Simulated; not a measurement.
**Data sheet: Cu$_{2}$WSe$_{4}$ (DFT)**

Cu2WSe4:
```xyz
7
Lattice="-2.7636 2.7636 5.4401 2.7636 -2.7636 5.4401 2.7636 2.7636 -5.4401" Properties=species:S:1:pos:R:3 pbc="T T T"
Cu     2.7636     0.0000     0.0000
Cu     0.0000     2.7636     0.0000
W      0.0000     0.0000     0.0000
Se    -1.4211     1.4211     6.8473
Se     1.4211     1.4211     4.0330
Se     1.4211    -1.4211     6.8473
Se     1.3425     1.3425    -1.4072
```

Space group I-42m (No. 121); conventional cell a = 5.527 Å, b = 5.527 Å, c = 10.880 Å, α = 90.00°, β = 90.00°, γ = 90.00°.

Method: plane-wave PAW r²SCAN+D4. Geometry: relaxed at this level of theory. Other levels are named where they apply.

**Cell and energy**

- Volume per atom = 23.74 Å³
- Density = 6.26 g/cm³
- Formation energy from the elements (no fitted shifts) = -0.37 eV/atom

**Electronic structure**

- Band gap: 1.42 eV (indirect)
- Valence-band maximum: at X
- Conduction-band minimum: at M
- Smallest direct gap on the standard path: 1.63 eV
- Electron effective mass: 0.90, 0.90, 4.9 mₑ (principal values)
- Hole effective mass: 0.64, 0.77, 1.0 mₑ (principal values)
- HSE06 gap on the r²SCAN+D4 cell: 1.99 eV
- Gap with spin–orbit coupling: 1.37 eV

**Charges**

- Bader charges = Cu +0.38, W +1.35, Se -0.53 e

The workflow started from a Materials Project entry (that database holds measured and hypothetical structures alike); the Crystallography Open Database copy checked does not list it. Its standing as an ambient phase is unchecked. Symmetry was held in the r²SCAN+D4 relaxation; whether a distortion lowers the energy is not shown. No spin polarisation was allowed. The references are the lowest solids computed at this level, not always the standard phases. Scalar-relativistic: spin–orbit coupling is off unless named, which matters more the heavier the elements.

Potentials: the later of the program's two PAW sets.
